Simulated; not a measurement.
Starting cell, hypothetical TaAs (CsCl type):

```xyz
4
Lattice="6.4290 0.0000 0.0000 0.0000 3.2145 0.0000 0.0000 0.0000 3.2145" Properties=species:S:1:pos:R:3 pbc="T T T"
Ta     0.0000     0.0000     0.0000
Ta     3.2145     0.0000     0.0000
As     1.6073     1.6073     1.6073
As     4.8218     1.6073     1.6073
```

The atoms are displaced by Q × the pattern below (from a DFPT mode at X = (0.5, 0.0, 0.0), largest move 1; Q in Å), at fixed cell. It is one choice among 2 degenerate patterns. (q is in reciprocal vectors of the primitive cell; the cell shown is doubled to hold the pattern.)

```tsv
atom	x	y	z
Ta1	0.000	0.000	1.000
Ta2	0.000	0.000	-1.000
```

Atoms not listed stay in place.

The numbers are results of PBE (plane waves to 420 eV, PAW, scalar-relativistic), not measurements. k mesh 7×14×14 (Γ-centred), Fermi-Dirac smearing 0.05 eV. The energy includes the smearing's −TS. Stress and pressure are positive under compression. With partly filled bands, energies and forces of such displacements shift with the k mesh and the smearing. Spin-orbit coupling is left out, though Ta is heavy. TaAs is run without spin polarisation. TaAs was placed on the CsCl prototype; in this space group it isn't among the measured cells at hand, so it is a hypothetical phase, unless it forms under other conditions. TaAs was relaxed with its symmetry unable to fall. ΔE is measured from the undisplaced structure.

| Q (Å) | ΔE (eV/cell) | P (GPa) | −dE/dQ from forces (eV/Å) |
|---|---|---|---|
| -0.180 | 0.175 | 1.5 | 1.876 |
| -0.150 | 0.122 | 1.0 | 1.603 |
| -0.120 | 0.079 | 0.7 | 1.303 |
| -0.090 | 0.044 | 0.4 | 0.984 |
| -0.060 | 0.020 | 0.2 | 0.656 |
| -0.030 | 0.005 | 0.0 | 0.328 |
| 0.000 | 0.000 | 0.0 | 0.000 |
| 0.030 | 0.005 | 0.0 | -0.328 |
| 0.060 | 0.020 | 0.2 | -0.656 |
| 0.090 | 0.044 | 0.4 | -0.984 |
| 0.120 | 0.079 | 0.7 | -1.303 |
| 0.150 | 0.122 | 1.0 | -1.603 |
| 0.180 | 0.175 | 1.5 | -1.876 |

Derived quantities:

The energy at Q = 0.180 Å is 175 meV/cell. Space group of the distorted cell: Pmma (No. 51), lowered from Pm-3m. Symmetry of the curve: even: the same for both signs. Shape of the curve: a single well with its minimum at or next to zero displacement. Harmonic wavenumber from the curvature (finite differences): 91 cm⁻¹. Wavenumber by perturbation theory (DFPT, primitive cell, on the equivalent 14×14×14 k mesh): 91 cm⁻¹.

The 13 points together took roughly 8 core-minutes.

(A displaced cell: forces are minus the slopes of the energy, force constants its curvatures, and phonons follow from these.)
